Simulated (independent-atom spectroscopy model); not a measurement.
Calculated for a thin film: kinematic factor at the mean atomic weight, Rutherford cross section in the laboratory frame with L'Ecuyer screening, area = atoms × cross section. Energy loss, isotope splitting and nuclear resonances are left out, resolution is ideal, and atoms about as light as the ion give no peak. Conditions: 2 MeV ⁴He ions, scattering angle 150°.

Q: Every element of the compound shows at least one peak. Which elements are present, and in what ratio?

```tsv
energy (keV)	relative intensity
1145	39.0
1581	100.0
1690	45.3
```

In this model the signal per atom, relative to the largest, is 0.108 for the peak at 1145, 0.552 for the peak at 1581, 1.00 for the peak at 1690.

A: YAl₈Cu₄. Assignments: 1145 Al, 1581 Cu, 1690 Y. Intensity over signal per atom gives Al 39.0/0.108 ≈ 360, Cu 100.0/0.552 ≈ 180, Y 45.3/1.00 ≈ 45, in the ratio 8 : 4 : 1.
